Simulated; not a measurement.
Na2PdC2 in space group P-3m1 (No. 164; Na on 2d, Pd on 1a, C on 2c), PBE (plane waves, PAW). The conduction-band minimum lies at L, with 3 equivalent valleys. Second derivatives d²E/dk² of the lowest band at one valley (eV·Å²), along Cartesian directions:

```csv
direction,d²E/dk²
[100],9.763
[010],35.67
[001],53.81
[110],22.72
[101],31.84
[011],44.73
```

Question: Find the principal effective masses, the density-of-states mass and the conductivity mass.

Answer: Off-diagonal terms follow from H_xy = H[110] − (H_xx + H_yy)/2, and m*/mₑ = 7.620 eV·Å² over each eigenvalue: 0.14, 0.21, 0.78. One valley's DOS mass (m₁m₂m₃)^(1/3) = 0.29, conductivity mass 3/(Σ 1/mᵢ) = 0.23 mₑ.

Question: What effective density of states Nc follows at 300 K for parabolic valleys?

Answer: Nc = 2.509e19 × 3 × (0.29)^(3/2) ≈ 1.2e19 cm⁻³.

The workflow started from a Materials Project entry (that database holds measured and hypothetical structures alike); the Crystallography Open Database copy checked does not list it. Whether it is the stable phase at ambient conditions was not checked. The PBE relaxation kept the symmetry of its start; its stability against distortions is not shown here. No spin polarisation was allowed. Spin–orbit coupling is left out wherever it is not named.

Potentials: the later of the program's two PAW sets.

Edges and masses are those of Kohn–Sham bands, whose gap is no quasiparticle gap.
